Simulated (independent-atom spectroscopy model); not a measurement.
Simulated ion backscattering from a thin film (Rutherford cross sections with L'Ecuyer screening, mean atomic weights, no energy loss or resonances); ideal resolution, and atoms about as light as the ion give no peak. Conditions: 2 MeV ⁷Li ions, scattering angle 120°.

Task: Which composition gives this spectrum?

| energy (keV) | relative intensity |
| --- | --- |
| 1395 | 17.0 |
| 1665 | 52.2 |
| 1763 | 100.0 |

In this model the signal per atom, relative to the largest, is 0.170 for the peak at 1395, 0.522 for the peak at 1665, 1.00 for the peak at 1763.

A. ErInNi
B. ErInNi₄
C. Er₂InNi₂
D. Er₅InNi₂

Result: A. Assignments: 1395 Ni, 1665 In, 1763 Er. Intensity over signal per atom gives Ni 17.0/0.170 ≈ 100, In 52.2/0.522 ≈ 100, Er 100.0/1.00 ≈ 100, in the ratio 1 : 1 : 1.
